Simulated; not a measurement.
The cell whose phonons are given is a generated cell of Pt: the first start was made by placing the elements on the sites of a structure type, and the end was not matched to a known phase here, so it may be hypothetical. Known forms of Pt include space group No. 225.

Phonons of a relaxed structure of Pt by density-functional perturbation theory (low response-accuracy setting, no LO–TO term) at Γ and zone-boundary points with q components 0 or ½ of the primitive reciprocal vectors. These are PBEsol (plane waves to 420 eV, PAW, scalar-relativistic) values and carry that method's errors. Γ-centred k-mesh 16×16×16, Fermi–Dirac smearing 0.05 eV. The values are rounded to 5 cm⁻¹; in metals and narrow-gap cells they move by 10 % and more with mesh and smearing.

```yaml
crystal:
  lattice:
    - [-2.48429, 2.48429, 1.33329]
    - [2.48429, -2.48429, 1.33329]
    - [2.48429, 2.48429, -1.33329]
  atoms:
    - { symbol: Pt, position: [0.75000, 0.25000, 0.50000] }
    - { symbol: Pt, position: [0.00000, 0.00000, 0.00000] }
```

Space group I4₁/amd (No. 141), AFLOW prototype A_tI4_141_a (A5, as in Sn).

```tsv
q	wavenumbers (cm⁻¹; i marks imaginary)
Γ	20i, 0 (×3), 190 (×2)
N (½, 0, 0)	65i, 115, 120, 180, 185, 190
X (½, ½, 0)	40i (×2), 145 (×2), 150 (×2)
M (½, ½, ½)	15 (×2), 40 (×2), 200 (×2)
```

It is dynamically unstable: imaginary modes at Γ (20i cm⁻¹), N (½, 0, 0) (65i cm⁻¹), X (½, ½, 0) (40i cm⁻¹). The mode at Γ is so soft that mesh and smearing may change its sign; the strongest instability is at N.

The calculation was run without spin polarisation.
